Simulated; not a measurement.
ScPd₃ (I4/mmm), relaxed and computed with several functionals (plane waves, PAW).

```
functional  a (Å)  c (Å)  V (Å³/atom)  ΔH_f (eV/atom)  B₀ by P(V) fit (GPa)
----------  -----  -----  -----------  --------------  --------------------
PBE         4.060  7.912        16.30           -0.76                   140
r²SCAN      4.030  7.852        15.94           -0.80                   153
PBEsol      3.992  7.795        15.52           -0.77                   163
```

Constructed cells (a structure type filled with these elements, in neither database checked): ScPd3, I4/mmm (Pd on 2b, Pd on 4d, Sc on 2a). All cells were relaxed under the symmetry of their starts (and spin orders); stability against distortions was not tested throughout. Named crystals with no word on spin ran without spin polarisation. Scalar-relativistic: spin–orbit coupling is off unless named, which matters more the heavier the elements.

Potentials: the earlier of the program's two PAW sets. The files were generated under PBE; for other functionals the program regenerates the frozen cores, and for LDA and PBEsol the local potential too.

The program is a plane-wave DFT code.

Formation energies count from the lowest solids of the elements computed at the same level, not from gases.
